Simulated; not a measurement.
**Is this LuF4 stable against decomposition?**

Level of theory: DFT PBE, scalar-relativistic, plane waves, PAW. Settings: cutoff 420 eV, Γ-centred meshes spaced at most about 0.3 Å⁻¹, and about 0.25 Å⁻¹ or finer for metals (2π included), Gaussian smearing. No spin polarisation.

The zero of energy is the elements' standard structures at the same level (F₂ as a molecule); no fitted shifts are applied.

All energies are static (0 K, no zero-point motion). In LuF4 R3m an odd number of electrons in the primitive cell allows no gap without spin; a larger cell or a magnetic state could open one. A magnetic state wasn't ruled out in cells without spin, among them LuF4 R3m.

The competitors are the elements and 1 reference phase of this chemical system (from databases or known types: LuF3), relaxed at the same level; other known phases may be missing.

The candidate was reached from: random cell.

```yaml
crystal:
  lattice:
    - [3.25176, 1.87741, 2.08236]
    - [-3.25176, 1.87741, 2.08236]
    - [0.00000, -3.75481, 2.08236]
  atoms:
    - { symbol: Lu, position: [0.25008, 0.25008, 0.25008] }
    - { symbol: F, position: [0.90431, 0.90431, 0.90431] }
    - { symbol: F, position: [0.32448, 0.77266, 0.32448] }
    - { symbol: F, position: [0.32448, 0.32448, 0.77266] }
    - { symbol: F, position: [0.77266, 0.32448, 0.32448] }
```

Question: Where does it stand against these competitors?

Answer: Not stable. Its formation energy is -3.021 eV/atom. The lowest competing mixture at this composition is this:

| phase | space group | source | share of atoms | ΔE_f (eV/atom) |
| --- | --- | --- | --- | --- |
| F₂ gas | - | element | 0.2000 | 0.000 |
| LuF3 | P-3m1 (No. 164) | Materials Project | 0.8000 | -3.975 |

The mixture lies at -3.180 eV/atom, and the candidate lies 159 meV/atom above it. The candidate matches no cell in the subsets of the Crystallography Open Database and the Materials Project at hand. At finite temperature the entropy of the gas favours decomposition further.
